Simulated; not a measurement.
KLaPdO3:
```
CELL_PARAMETERS angstrom
      6.71744     1.99399     0.00000
     -6.71744     1.99399     0.00000
     -2.01551     0.00000     7.17745
ATOMIC_POSITIONS crystal
  K  0.64150 0.35850 0.56545
  K  0.35850 0.64150 0.43455
  La 0.34954 0.65046 0.91564
  La 0.65046 0.34954 0.08436
  Pd 0.99353 0.00647 0.22790
  Pd 0.00647 0.99353 0.77210
  O  0.15081 0.84919 0.28677
  O  0.84919 0.15081 0.71323
  O  0.16619 0.83381 0.86252
  O  0.83381 0.16619 0.13748
  O  0.49315 0.50685 0.19730
  O  0.50685 0.49315 0.80270
```

Relaxed with r²SCAN. Special points in fractions of this cell's reciprocal vectors: Γ (0.000, 0.000, 0.000); C (0.274, 0.274, 0.000); C2 (-0.274, 0.726, 0.000); Y2 (-0.500, 0.500, 0.000); M2 (-0.500, 0.500, 0.500); D (-0.262, 0.738, 0.500); D2 (0.262, 0.262, 0.500); A (0.000, 0.000, 0.500); L2 (0.000, 0.500, 0.500); V2 (0.000, 0.500, 0.000).

Task: List the band energies nearest the valence-band maximum at these points for plane-wave PAW r²SCAN.

Result: In eV from the valence-band maximum; about four levels below and three above (degenerate sets whole), none deeper than 8.9 eV; points with the same levels are listed once.

```tsv
k	below	above
Γ	-1.06 -0.93 -0.91 -0.52	0.85 1.08 3.45
C	-0.48 -0.39 -0.19 -0.03	2.61 3.06 3.08
Y2	-1.06 -1.04 -0.76 -0.49	0.69 0.92 3.46
M2	-1.23 -0.96 -0.81 -0.62	0.71 0.84 4.02
D	-0.45 -0.34 -0.18 -0.06	2.87 3.09 4.16
A	-1.19 -0.94 -0.93 -0.52	0.87 0.97 3.93
L2	-0.44 -0.34 -0.18 -0.06	2.86 3.10 4.17
V2	-0.45 -0.38 -0.16 0.00	2.61 3.03 3.13
```

Space group C2/m. The first step of the workflow began from a Materials Project structure, measured or hypothetical; the Crystallography Open Database files this formula in space group No. 12, but the cells were not matched. Its standing as an ambient phase is unchecked. The r²SCAN relaxation kept the symmetry of its start; whether a distortion lowers the energy is not shown. No spin polarisation was allowed. Scalar-relativistic: spin–orbit coupling is off unless named, which matters more the heavier the elements.

Potentials: the later of the program's two PAW sets.
